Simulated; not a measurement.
## PaH₂ in the fluorite structure

Level of theory: DFT, PBEsol, scalar-relativistic, collinear spin; plane waves to 420 eV with PAW datasets, 10×10×10 k-mesh, Gaussian smearing of 0.05 eV; PAW files: the program's generated set soft_2.

```cif
data_structure
_symmetry_space_group_name_H-M 'Fm-3m'
_symmetry_Int_Tables_number 225
_cell_length_a 5.2248
_cell_length_b 5.2248
_cell_length_c 5.2248
_cell_angle_alpha 90.000
_cell_angle_beta 90.000
_cell_angle_gamma 90.000
_cell_volume 142.63
loop_
_atom_site_label
_atom_site_type_symbol
_atom_site_symmetry_multiplicity
_atom_site_Wyckoff_symbol
_atom_site_fract_x
_atom_site_fract_y
_atom_site_fract_z
_atom_site_occupancy
Pa1 Pa 4 a 0.00000 0.00000 0.00000 1
H1 H 8 c 0.25000 0.75000 0.75000 1
```

The start was a prototype's sites filled with these elements, not a measured cell.

Magnetic state: ferromagnetic, site spin moments Pa 0.54 μB.

The cell above was scaled in volume, its shape and atoms being fixed by the lattice's symmetry. Energies are counted from the cell above.

The cell is relaxed to zero pressure at this level.

```json
{"V (Å³/atom)": "11.410", "ΔE (meV/atom)": "6.52", "P from the stress (GPa)": "4.67"}
{"V (Å³/atom)": "11.648", "ΔE (meV/atom)": "1.52", "P from the stress (GPa)": "2.20"}
{"V (Å³/atom)": "11.886", "ΔE (meV/atom)": "0.00", "P from the stress (GPa)": "-0.05"}
{"V (Å³/atom)": "12.123", "ΔE (meV/atom)": "1.70", "P from the stress (GPa)": "-2.11"}
{"V (Å³/atom)": "12.361", "ΔE (meV/atom)": "6.29", "P from the stress (GPa)": "-3.98"}
```

Question: Do the energies and the pressures agree? Compare −ΔE/ΔV between neighbouring points (1 meV/Å³ = 0.1602 GPa) with the mean of their pressures.

Answer: 
```json
{"interval (Å³/atom)": "11.41 to 11.65", "−ΔE/ΔV (GPa)": "3.4", "mean P (GPa)": "3.4"}
{"interval (Å³/atom)": "11.65 to 11.89", "−ΔE/ΔV (GPa)": "1.0", "mean P (GPa)": "1.1"}
{"interval (Å³/atom)": "11.89 to 12.12", "−ΔE/ΔV (GPa)": "-1.1", "mean P (GPa)": "-1.1"}
{"interval (Å³/atom)": "12.12 to 12.36", "−ΔE/ΔV (GPa)": "-3.1", "mean P (GPa)": "-3.0"}
```
They differ by 0.07 GPa at most.

Question: What do the two routes give for V0, B0 and B0′?

Answer: A third-order Birch–Murnaghan fit of the energies: V0 = 11.88 Å³/atom, B0 = 108 GPa, B0′ = 3.6. A polynomial of P in ln V, with B = −dP/d ln V at P = 0: V0 = 11.88 Å³/atom, B0 = 108 GPa, B0′ = 3.7.

B0·V0 = 107.9 GPa × 11.88 Å³ = 7.99 eV/atom sets the scale: near the minimum ΔE ≈ ½ B0 V0 x², with x = V/V0 − 1, and a pressure of 1.1 GPa squeezes the volume by about 1 %. At the ends of the curve: x = −3.9 % predicts 6.1 meV/atom and the run gives 6.5; x = +4.1 % predicts 6.7 meV/atom and the run gives 6.3. The lopsidedness is anharmonic: atoms resist being pushed together more than being pulled apart.

Spin–orbit coupling, which matters for such heavy elements, is left out. The run wasn't fully tested for a lower electronic state. Site moments are of spin, integrated over atomic spheres. No antiparallel order was tried. The run is a metal.

Run times: 5 of the runs behind this (inputs of 3 atoms) took 2.1 to 4.1 s of wall time each (median 2.3 s), on 4 threads of Arm Neoverse V1. Launch command: `dft run input.yaml --threads 4 --pin off --max-ram 4096MiB --backend cpu --events-out ev --progress --plain --runs-dir out`. The hosts were shared, so the times are rough. The program was a development build.
